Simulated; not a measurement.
## Cd3TeS2 and its competing phases

Method: DFT PBE, scalar-relativistic, plane waves, PAW. Settings: cutoff 420 eV, Γ-centred meshes spaced at most about 0.3 Å⁻¹, and about 0.25 Å⁻¹ or finer for metals (2π included), Gaussian smearing. No spin polarisation.

Formation energies are uncorrected and refer to the elements' standard structures at the same level.

These are static total energies at zero pressure. Spin–orbit coupling, which can matter for Te, is left out. The reference forms of S and Te are held partly by dispersion forces, which this level lacks.

The competitors are the elements and 6 reference phases of this chemical system (from databases or known types: Cd2S, Cd2TeS, CdS, CdS2, CdTe, CdTe2), relaxed at the same level; other known phases may be missing.

The candidate was reached from: random cell.

```cif
data_structure
_symmetry_space_group_name_H-M 'P4/mmm'
_symmetry_Int_Tables_number 123
_cell_length_a 5.3124
_cell_length_b 5.3124
_cell_length_c 5.8660
_cell_angle_alpha 90.000
_cell_angle_beta 90.000
_cell_angle_gamma 90.000
_cell_volume 165.55
loop_
_atom_site_label
_atom_site_type_symbol
_atom_site_symmetry_multiplicity
_atom_site_Wyckoff_symbol
_atom_site_fract_x
_atom_site_fract_y
_atom_site_fract_z
_atom_site_occupancy
Cd1 Cd 2 h 0.50000 0.50000 0.76105 1
Cd2 Cd 1 a 0.00000 0.00000 0.00000 1
Te1 Te 1 b 0.00000 0.00000 0.50000 1
S1 S 2 e 0.00000 0.50000 0.50000 1
```

Q: Into what would it decompose?

A: Its formation energy is 0.032 eV/atom. The lowest competing mixture at this composition is this:

```tsv
phase	space group	source	share of atoms	ΔE_f (eV/atom)
CdS	P6_3mc (No. 186)	COD	0.6667	-0.660
CdTe	F-43m (No. 216)	COD	0.3333	-0.464
```

The mixture lies at -0.595 eV/atom, and the candidate lies 0.63 eV/atom above it. The candidate matches no cell in the subsets of the Crystallography Open Database and the Materials Project at hand. A phase this far over the hull is unlikely to be made.
